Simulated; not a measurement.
LuIn$_{3}$ (Cu3Au type)

```yaml
crystal:
  lattice:
    - [4.52035, 0.00000, 0.00000]
    - [0.00000, 4.52035, 0.00000]
    - [0.00000, 0.00000, 4.52035]
  atoms:
    - { symbol: Lu, position: [0.00000, 0.00000, 0.00000] }
    - { symbol: In, position: [0.50000, 0.00000, 0.50000] }
    - { symbol: In, position: [0.00000, 0.50000, 0.50000] }
    - { symbol: In, position: [0.50000, 0.50000, 0.00000] }
```

The volume is varied about the relaxed value V₀ at fixed cell shape. Symmetry pins the atoms to their sites.

Level of theory: PBEsol (plane waves to 420 eV, PAW, scalar-relativistic). k mesh 10×10×10 (Γ-centred), Fermi-Dirac smearing 0.05 eV. E stands for the smeared free energy. Compression counts positive. LuIn3 is run without spin polarisation. LuIn3 was relaxed with its symmetry unable to fall. The zero of ΔE is the relaxed starting cell.

Problem. Estimate the ΔE (meV/atom) and P (GPa) for V/V₀ = 0.840, 0.880, 0.920, 0.960, 1.040, 1.080, 1.120, 1.160.

Solution. 
```json
[
 {"V/V₀": "0.840", "ΔE (meV/atom)": "163", "P (GPa)": "16.6"},
 {"V/V₀": "0.880", "ΔE (meV/atom)": "85", "P (GPa)": "11.0"},
 {"V/V₀": "0.920", "ΔE (meV/atom)": "35", "P (GPa)": "6.5"},
 {"V/V₀": "0.960", "ΔE (meV/atom)": "8", "P (GPa)": "2.9"},
 {"V/V₀": "1.040", "ΔE (meV/atom)": "7", "P (GPa)": "-2.3"},
 {"V/V₀": "1.080", "ΔE (meV/atom)": "26", "P (GPa)": "-4.1"},
 {"V/V₀": "1.120", "ΔE (meV/atom)": "54", "P (GPa)": "-5.6"},
 {"V/V₀": "1.160", "ΔE (meV/atom)": "90", "P (GPa)": "-6.7"}
]
```

(A scan under strain: stresses follow from slopes of the energy per volume, elastic moduli from its curvatures.)
